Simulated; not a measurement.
How far is this SiBr₇ from the hull?

These are results of DFT PBE, scalar-relativistic, plane waves, PAW, not measurements. All cells share a 420 eV cutoff and Γ-centred k meshes spaced at most about 0.3 Å⁻¹ (about 0.25 or finer for metals, 2π included). No spin polarisation.

The zero of energy is the elements' standard structures at the same level; no fitted shifts are applied. The references include crystalline Br.

All energies are static (0 K, no zero-point motion). No dispersion correction is applied, so the spacing and binding between layers, chains or molecules are poorly described (SiBr7 R-3m, SiBr4 P2_1/c). In SiBr7 R-3m an odd number of electrons in the primitive cell allows no gap without spin; a larger cell or a magnetic state could open one. The reference form of Br is held partly by dispersion forces, which this level lacks.

The competitors are the elements and 3 reference phases of this chemical system (from databases or known types: SiBr2, SiBr3, SiBr4), relaxed at the same level; other known phases may be missing.

The candidate was reached from: random cell.

```xyz
8
Lattice="4.4916 2.5932 3.6675 -4.4916 2.5932 3.6675 0.0000 -5.1865 3.6675" Properties=species:S:1:pos:R:3 pbc="T T T"
Si    0.0000    0.0000    0.0000
Br    3.2462    0.0000    5.5012
Br   -1.6231    2.8113    5.5012
Br   -1.6231   -2.8113    5.5012
Br   -3.2462    0.0000    5.5012
Br    1.6231   -2.8113    5.5012
Br    1.6231    2.8113    5.5012
Br    0.0000    0.0000    5.5012
```

Task: Is it stable, and against what?

Result: Not stable. Its formation energy is 0.398 eV/atom. The lowest competing mixture at this composition is this:

```csv
phase,space group,source,share of atoms,ΔE_f (eV/atom)
Br,-,element,0.3750,0.000
SiBr4,P2_1/c (No. 14),Materials Project,0.6250,-0.835
```

The mixture lies at -0.522 eV/atom, and the candidate lies 0.92 eV/atom above it. The candidate matches no cell in the subsets of the Crystallography Open Database and the Materials Project at hand. A phase this far over the hull is unlikely to be made. It holds Br–Br pairs (shortest 2.49 Å).
